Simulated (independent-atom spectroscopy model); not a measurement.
Calculated for a thin film: kinematic factor at the mean atomic weight, Rutherford cross section in the laboratory frame with L'Ecuyer screening, area = atoms × cross section. Energy loss, isotope splitting and nuclear resonances are left out, resolution is ideal, and atoms about as light as the ion give no peak. Conditions: 0.1 MeV ¹H ions, scattering angle 160°.

Q: Which composition gives this spectrum?

```
energy (keV)  relative intensity
        89.6                41.7
        95.6               100.0
```

In this model the signal per atom, relative to the largest, is 0.209 for the peak at 89.6, 1.00 for the peak at 95.6.

A. Sr₂Cl
B. Sr₃Cl
C. Sr₃Cl₂
D. SrCl₂

A: D. Assignments: 89.6 Cl, 95.6 Sr. Intensity over signal per atom gives Cl 41.7/0.209 ≈ 200, Sr 100.0/1.00 ≈ 100, in the ratio 2 : 1.
